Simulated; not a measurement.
The relaxed structure here is a generated cell of MgB2: the first start was made by a random draw of sites in a space group, and the end was not matched to a known phase here, so it may be hypothetical. Known forms of MgB2 include space group No. 191.

The end point of a relaxation of MgB2. Method: PBE (plane waves to 420 eV, PAW, scalar-relativistic).

```
CELL_PARAMETERS angstrom
     -2.12804     2.12804     4.30292
      2.12804    -2.12804     4.30292
      2.12804     2.12804    -4.30292
ATOMIC_POSITIONS crystal
  B  0.00000 0.29622 0.29622
  B  0.00000 0.70378 0.70378
  B  0.29622 0.00000 0.29622
  B  0.70378 0.00000 0.70378
  Mg 0.25000 0.75000 0.50000
  Mg 0.75000 0.25000 0.50000
```

Problem. Determine the symmetry and give the standard cell with its independent sites.

Solution. Space group I4/mmm (No. 139); a = 4.256 Å, b = 4.256 Å, c = 8.606 Å, α = 90.00°, β = 90.00°, γ = 90.00°

```tsv
atom	site	symmetry	x	y	z
B	8i	m2m.	0.0000	0.2962	0.0000
Mg	4d	-4m2	0.0000	0.5000	0.2500
```

Problem. Give the shortest distances between elements (the closest pairs, up to four, under 3.6 Å).

Solution. B–B 1.73 Å; B–Mg 2.32 Å; Mg–Mg 3.01 Å.

- Volume per atom: 12.99 Å³
- Band gap: no gap (metallic)
- Density of states at the Fermi level: about 0.34 states/eV/atom (0.05 eV Fermi–Dirac broadening, 15×15×15 k-mesh)

No spin polarisation in the result.

The run could not lose the symmetry of its start: the end is stationary, and may be a saddle point rather than a minimum.
